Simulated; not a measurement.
Input file for the program:

Input:
```yaml
crystal:
  lattice:
    - [0.0, 2.1737858431, 2.1737858431]
    - [2.1737858431, 0.0, 2.1737858431]
    - [2.1737858431, 2.1737858431, 0.0]
  atoms:
    - { symbol: Ta, position: [0.5, 0.5, 0.5] }
    - { symbol: N, position: [0.0, 0.0, 0.0] }
kpoints:
  mp_grid: { grid: [16, 16, 16] }
  band_path:
    path:
      - [[0.0, 0.0, 0.0], [0.5, 0.0, 0.5], [0.625, 0.25, 0.625]]  # Γ-X-U
      - [[0.375, 0.375, 0.75], [0.0, 0.0, 0.0], [0.5, 0.5, 0.5], [0.5, 0.25, 0.75], [0.5, 0.0, 0.5]]  # K-Γ-L-W-X
    npoints: 18
basis: { xc_grid: 2 }
hamiltonian:
  xc: lda
  pseudopotentials: { paw: { folder: ./paw }, kind: paw }
scf:
  n_extra_bands: 8
  convergence: { dr2_threshold: 0.0000000001 }
  occupations: { method: gaussian, width: 0.05 }
checkpoint: { write: metal.run }
output:
  forces: true
  stress: true
  eigenvalues: true
  cutoff_correction: 700 eV
  dos:
    e_range: [-15.0, 12.0]
    de: 0.05
    nscf_kmesh: { grid: [25, 25, 25] }
    projected: { site_lists: { cell: [N, Ta] } }
```

Output (shortened):

```
Pseudopotential: Ta, paw, valence charge 13
Pseudopotential: N, paw, valence charge 5
Functional definition: SPW92
Crystal: 2 atoms, lattice volume = 20.544 Å³
Basis set: ecut = 420 eV, 411 PW (Γ), exchange–correlation on 48×48×48 points (8 copies of the dense FFT grid, shifted against one another)
Bands: 17, of which v1, the nominal top of the filled ones, is band 9 counted from 1 (8 counted from 0)
Symmetry: 48 space group operations
Space group: Fm-3m (ITA 225), of the structure as read, at distance tolerance 2.7e-5 Å
k-points: 145 of 4096
SCF iter   1: F=—  HF=-10059.592780 eV  |F-HF|=—  |Δ(HF+E_count)|=         —  Δρ=5.13e-2  dr2=5.59e-1  ethr=3.10e-3  ⟨swp⟩=5.4  Hψ=10840  notcnv=0  defer=7
preconditioner: auto → none
SCF iter   2: F=—  HF=-10059.543099 eV  |F-HF|=—  |Δ(HF+E_count)|=   4.97e-2  Δρ=3.61e-2  dr2=3.09e-1  ethr=3.10e-3  ⟨swp⟩=1.0  Hψ=3627  notcnv=0  defer=16
SCF iter   3: F=—  HF=-10059.467819 eV  |F-HF|=—  |Δ(HF+E_count)|=   7.53e-2  Δρ=2.88e-3  dr2=4.13e-4  ethr=1.71e-3  ⟨swp⟩=2.4  Hψ=3301  notcnv=0  defer=51
SCF iter   4: F=—  HF=-10059.468008 eV  |F-HF|=—  |Δ(HF+E_count)|=   1.89e-4  Δρ=6.17e-4  dr2=9.91e-5  ethr=2.30e-6  ⟨swp⟩=2.8  Hψ=4614  notcnv=0  defer=369
SCF iter   5: F=—  HF=-10059.467983 eV  |F-HF|=—  |Δ(HF+E_count)|=   2.46e-5  Δρ=6.48e-5  dr2=7.74e-7  ethr=5.50e-7  ⟨swp⟩=2.5  Hψ=2978  notcnv=0  defer=369
SCF iter   6: F=—  HF=-10059.467983 eV  |F-HF|=—  |Δ(HF+E_count)|=   4.08e-8  Δρ=6.64e-6  dr2=5.76e-9  ethr=4.30e-9  ⟨swp⟩=2.2  Hψ=2802  notcnv=0  defer=370
SCF iter   7: F=-10059.467983 eV  HF=-10059.467983 eV  |F-HF|=1.82e-12  |Δ(HF+E_count)|=   1.28e-9  Δρ=1.10e-6  dr2=7.52e-11  ethr=1.00e-12  ⟨swp⟩=7.5  Hψ=12150  notcnv=0
SCF 1 converged in 7 iterations: F = -10059.467983 eV  dr2 = 7.52e-11
NSCF: frozen V_eff on 110 k-points
NSCF: frozen V_eff on 455 k-points
SCF converged after 7 iterations
Free energy (F): -10059.467983 eV
Harris-Foulkes:  -10059.467983 eV  (|F-HF|=1.82e-12)
Internal energy: -10059.466139 eV  (E = F + TS)
E sigma→0 (E₀):  -10059.467061 eV
Entropy (-TS):   -0.001844 eV (-0.922 meV/atom)
Estimated correction to a cutoff of 700 eV: -0.004694 eV
Fermi energy:    22.008510 eV
--- Per-component energies (eV) ---
  E_band       = -38.651112
  E_kinetic    = 527.557701
  E_local      = -551.778053  (includes V_loc(G=0)·N_el)
  E_nonlocal   = 30.480101
  E_hartree    = 197.936053
  E_xc         = -379.510424
  E_vxc        = -311.818969  (∫ρ·V_xc dr)
  E_paw        = -8176.884709  (= ΣΔE_a)
  E_vpaw       = -128.964767  (= ΣTr[D̂ρ^β])
  E_aug_tail   = 0.000854  (compensation charges beyond the density's cutoff)
  E_ewald      = -1707.606702
  E_core_change = 0.339041  (= ΣΔE_core)
  E_smearing   = -0.001844  (= −TS)
  E_closure    = 0.000000  (closes the sum)
  Σ components = -10059.467983   (vs F -10059.467983, Δ=0.00e0)
  [band-id]    e_kinetic+e_local+e_nonlocal+2·e_hartree+e_vxc+e_vpaw+e_augmentation_tail = -38.651029   (vs E_band -38.651112, Δ=8.36e-5)
--- Forces (eV/Å), atoms counted from 1 ---
  atom   1  Ta     0.00000000     0.00000000     0.00000000
  atom   2  N      0.00000000     0.00000000     0.00000000
  max |Σ_I F_I| component: 0.0 eV/Å
--- Stress (GPa, compression-positive) ---
        0.000620       0.000000       0.000000
        0.000000       0.000620       0.000000
        0.000000       0.000000       0.000620
  P = ⅓ Tr σ = 0.0006 GPa (0.006 kbar)
--- Band table (eV; the first three rows and the last of 145) ---
  k-point 0: bands = ["-47.3422", "-13.5574", "-13.5574", "-13.5574", "3.1101", "18.1233", "18.1233", "18.1233", "19.7990", "19.7990", "19.7990", "22.0411", "22.0411", "23.9873", "31.2564", "46.9174", "46.9174"]
  k-point 1: bands = ["-47.3396", "-13.5982", "-13.5610", "-13.5610", "3.2131", "17.6037", "17.7612", "17.7612", "19.9646", "19.9646", "20.0445", "22.4560", "22.4560", "24.2657", "31.5619", "45.2807", "46.1040"]
  k-point 2: bands = ["-47.3324", "-13.7126", "-13.5712", "-13.5712", "3.5104", "16.5548", "17.0199", "17.0199", "20.3471", "20.3471", "20.4104", "23.4583", "23.4583", "24.9830", "32.4122", "42.9556", "44.3752"]
  k-point 144: bands = ["-47.2525", "-14.1416", "-14.1416", "-13.9136", "5.1368", "14.3583", "15.1595", "15.1595", "21.8157", "21.8157", "25.7771", "26.4186", "26.7487", "32.3109", "34.3132", "34.3132", "37.7769"]
```

Cost: about 6 core-seconds (a rough figure) on shared cores.

The LDA relaxation kept the symmetry of its start; of distortions, only those at the zone centre were tested. The run is not spin-polarised. Scalar-relativistic: spin–orbit coupling is off unless named, which matters more the heavier the elements.

Potentials: the earlier of the program's two PAW sets. The files were generated under PBE; for other functionals the program regenerates the frozen cores, and for LDA and PBEsol the local potential too.

The program is a plane-wave DFT code.
